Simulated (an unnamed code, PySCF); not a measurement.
## Data sheet of Br2 (SMILES BrBr)

**Molecular properties.** Dipole moment: 0.00 D (CAM-B3LYP/def2-TZVPD, PySCF) [1]. Dipole moment: 0.00 D (PBE/def2-TZVPD, PySCF) [2]. Dipole moment: 0.00 D (PBE/def2-TZVPD, PySCF) [1]. Dipole moment: 0.00 D (ωB97X/def2-TZVPD, PySCF) [2]. Highest occupied level: -9.52 eV (CAM-B3LYP/def2-TZVPD, PySCF) [1]. Highest occupied level: -6.90 eV (PBE/def2-TZVPD, PySCF) [2]. Highest occupied level: -6.91 eV (PBE/def2-TZVPD, PySCF) [1]. Highest occupied level: -10.51 eV (ωB97X/def2-TZVPD, PySCF) [2]. Mean static polarisability: 45.7 bohr³ (CAM-B3LYP/def2-TZVPD, PySCF) [1]. Mean static polarisability: 46.7 bohr³ (PBE/def2-TZVPD, PySCF) [1]. Mean static polarisability: 46.6 bohr³ (PBE/def2-TZVPD, PySCF) [2]. Mean static polarisability: 45.7 bohr³ (ωB97X/def2-TZVPD, PySCF) [2]. Orbital gap: 6.81 eV (CAM-B3LYP/def2-TZVPD, PySCF) [1]. Orbital gap: 2.22 eV (PBE/def2-TZVPD, PySCF) [1]. Orbital gap: 2.24 eV (PBE/def2-TZVPD, PySCF) [2]. Orbital gap: 8.94 eV (ωB97X/def2-TZVPD, PySCF) [2]. Atomisation energy: 52.4 kcal/mol (CCSD(T)/CBS(cc-pVQZ,cc-pV5Z) + [CCSDT(Q) - CCSD(T)]/cc-pVQZ + [CCSDTQ - CCSDT(Q)]/cc-pVDZ, the unnamed code) [3].

[1] gas phase, geometry B3LYP-D3(BJ)/def2-TZVP. [2] gas phase, geometry PBE-D3(BJ)/def2-TZVP. [3] electronic, to ground-state atoms. No spin-orbit coupling.

Read each number with its level of theory.
